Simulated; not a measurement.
Hf₂CO₂:
```yaml
crystal:
  lattice:
    - [3.25589, 0.00000, 0.00000]
    - [-1.62795, 2.81968, 0.00000]
    - [0.00000, 0.00000, 35.00000]
  atoms:
    - { symbol: O, position: [0.33333, 0.66667, 0.43438] }
    - { symbol: Hf, position: [0.66667, 0.33333, 0.46069] }
    - { symbol: C, position: [0.00000, 0.00000, 0.50000] }
    - { symbol: Hf, position: [0.33333, 0.66667, 0.53931] }
    - { symbol: O, position: [0.66667, 0.33333, 0.56562] }
```
Free-standing layer in the xy plane with vacuum along z and no interaction between images.

Relaxed with r²SCAN+D4. Independent particles, no excitons; A = (ω/c) L ε₂ for a thin sheet at normal incidence, 0.1 eV broadening.

Tabulate the absorbance from DFT-r²SCAN+D4 with PAW potentials.



| E (eV) | A xx (%) |
|---|---|
| 0.2 | 0.0 |
| 0.4 | 0.0 |
| 0.6 | 0.0 |
| 0.8 | 0.0 |
| 1.0 | 0.0 |
| 1.2 | 0.0 |
| 1.4 | 0.0 |
| 1.6 | 0.0 |
| 1.8 | 0.0 |
| 2.0 | 0.0 |
| 2.2 | 0.0 |
| 2.4 | 0.9 |
| 2.6 | 13.1 |
| 2.8 | 27.3 |
| 3.0 | 21.1 |
| 3.2 | 13.2 |
| 3.4 | 8.9 |
| 3.6 | 6.4 |
| 3.8 | 5.0 |
| 4.0 | 4.4 |
| 4.2 | 4.3 |
| 4.4 | 5.1 |
| 4.6 | 5.8 |
| 4.8 | 5.9 |
| 5.0 | 5.9 |
| 5.2 | 6.5 |
| 5.4 | 6.4 |
| 5.6 | 12.3 |
| 5.8 | 11.2 |
| 6.0 | 10.4 |
| 6.2 | 10.7 |
| 6.4 | 9.3 |
| 6.6 | 9.5 |
| 6.8 | 11.2 |
| 7.0 | 11.3 |
| 7.2 | 11.7 |
| 7.4 | 13.9 |
| 7.6 | 11.2 |
| 7.8 | 18.8 |
| 8.0 | 18.5 |

Space group P-3m1 (M2XT2 MXene (fcc sites)-type). The layer was typed in or built on a layer type; whether it exists free-standing was not checked. The r²SCAN+D4 relaxation kept the symmetry of its start; its stability against distortions is not shown here. The run is not spin-polarised. Scalar-relativistic: spin–orbit coupling is off unless named, which matters more the heavier the elements.

Potentials: the later of the program's two PAW sets.
